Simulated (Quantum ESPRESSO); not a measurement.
## Electric field gradients in K2MgCl4

```xyz
7
Lattice="-2.4642 2.4642 7.8094 2.4642 -2.4642 7.8094 2.4642 2.4642 -7.8094" Properties=species:S:1:pos:R:3 pbc="T T T"
K      0.0000     0.0000    10.0263
K      0.0000     0.0000     5.5924
Mg     0.0000     0.0000     0.0000
Cl     0.0000     0.0000    13.1146
Cl     0.0000     0.0000     2.5041
Cl     0.0000     2.4642     0.0000
Cl     2.4642     0.0000     0.0000
```
The cell comes from the Materials Project (a computed structure). It is K2MgCl4 in I4/mmm; whether this form has been observed was not checked. Stability against distortions was not tested.

Principal values are ordered |Vxx| ≤ |Vyy| ≤ |Vzz|, η = (Vxx − Vyy)/Vzz, and C_Q = eQVzz/h is given by its size. Cores are frozen. Against all-electron runs on small test molecules, this scheme's |Vzz| missed by +10 % on K, −3 to −9 % on Cl. Mg had no test against all-electron runs.

Quadrupole moments taken as inputs (sizes, barn, from the tables of PySCF and pymatgen): ³⁹K 0.0585, ²⁵Mg 0.199, ³⁵Cl 0.0817.

Problem. What do the calculations give at each independent site (field gradients by a PBE PAW density (pw.x of a modified build of Quantum ESPRESSO, JTH datasets) with the all-electron reconstruction of Petrilli and co-workers, 25 Ha, k-mesh 7×7×7 through Γ)?

Solution. 
| site | site symmetry | Vzz (10²¹ V/m²) | η_Q | ∣C_Q∣ (MHz) |
|---|---|---|---|---|
| K (atoms 1, 2) | 4mm | -0.60 | 0.00 | 0.85 (³⁹K) |
| Mg (atom 3) | 4/mmm | -0.40 | 0.00 | 1.95 (²⁵Mg) |
| Cl1 (atoms 4, 5) | 4mm | 4.53 | 0.00 | 8.95 (³⁵Cl) |
| Cl2 (atoms 6, 7) | mmm | 7.33 | 0.19 | 14.5 (³⁵Cl) |
